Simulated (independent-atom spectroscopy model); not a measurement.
Simulated ion backscattering from a thin film (Rutherford cross sections with L'Ecuyer screening, mean atomic weights, no energy loss or resonances); ideal resolution, and atoms about as light as the ion give no peak. Conditions: 2.3 MeV ⁴He ions, scattering angle 170°.

Question: Which composition gives this spectrum?

```
energy (keV)  relative intensity
         834                 5.8
        1803                15.2
        1918                73.5
        2118               100.0
```

In this model the signal per atom, relative to the largest, is 0.00964 for the peak at 834, 0.152 for the peak at 1803, 0.245 for the peak at 1918, 1.00 for the peak at 2118.

A. Sr₂Zn₂IrO₆
B. Sr₂ZnIrO₂
C. Sr₄ZnIr₃O₁₂
D. Sr₃ZnIrO₆

Answer: D. Assignments: 834 O, 1803 Zn, 1918 Sr, 2118 Ir. Intensity over signal per atom gives O 5.8/0.00964 ≈ 600, Zn 15.2/0.152 ≈ 100, Sr 73.5/0.245 ≈ 300, Ir 100.0/1.00 ≈ 100, in the ratio 6 : 1 : 3 : 1.
